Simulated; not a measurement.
## Competing defect configurations in wurtzite AlN, charge 0

Calculated with an electronic-structure code (density functional theory, PAW, plane waves); no spin–orbit coupling unless a column names it. Supercell Al48N48, charge 0, a = 9.341 Å, b = 10.787 Å, c = 9.967 Å, α = 90.00°, β = 90.00°, γ = 90.00°, the single k point (¼, ¼, ¼) without its symmetry partners. All starts hold the same atoms, so total energies compare directly. Each was relaxed with PBEsol in a fixed cell; other functionals are single points on PBEsol atoms.

Starts (places in fractions of the cell):
- start 1: Al started on a N site and N started on an Al site, 1.89 Å apart on the ideal sites at (0.500, 0.583, 0.440; 0.500, 0.417, 0.498)
- start 2: Al started on a N site and N started on an Al site, 1.90 Å apart on the ideal sites at (0.500, 0.583, 0.440; 0.500, 0.583, 0.248)

Question: Which start is likely to end lowest, and by about how much?

Answer: PBEsol: start 1, by 0.44 eV over the next; r²SCAN: start 1, by 0.50 eV over the next; HSE06: start 1, by 0.52 eV over the next.

```tsv
start	PBEsol energy above the lowest (eV)	r²SCAN energy above the lowest (eV)	HSE06 energy above the lowest (eV)	moment (μB; PBEsol, HSE06)	nearest atoms at the end (Å)
start 1	0.00	0.00	0.00	0 (no spin)	N 1.82, N 1.88, N 1.89, N 2.99
start 2	0.44	0.50	0.52	0 (no spin)	N 1.75, N 1.85, N 1.86, Al 2.90
```

The functionals agree on the lowest. By HSE06 the Boltzmann weight of the second against the lowest is about 0.002 at 1000 K, before site counts and vibrations. These cells hold the atoms of the perfect crystal, which lies lower still; ends that have partly healed gain by that. In start 1, start 2 an atom moved over 1.2 Å, so the end is another structure than the start's name says.

Nearest atoms count from the first placed atom, else from the first vacant site. Each end is a point of small forces, not tested as a minimum, and a lower structure may exist that no start reached.

Wall time of the runs with 96 atoms in the input: r2SCAN single point (2 runs), 10 to 19 s each; HSE06 single point (2 runs), 37 to 50 s each; PBEsol relaxation (2 runs), 43 to 54 s each. They ran on one NVIDIA H100 GPU, with 2 threads of AMD EPYC 7R13. Launch command: `dft run in.yaml --threads 2 --pin off --max-ram 30400MiB --runs-dir r --events-out ev --progress --plain --backend cuda --devices 0, --max-vram 18GiB`. Each time covers all that its run computed. The hosts were shared with other jobs. The program was a development build.
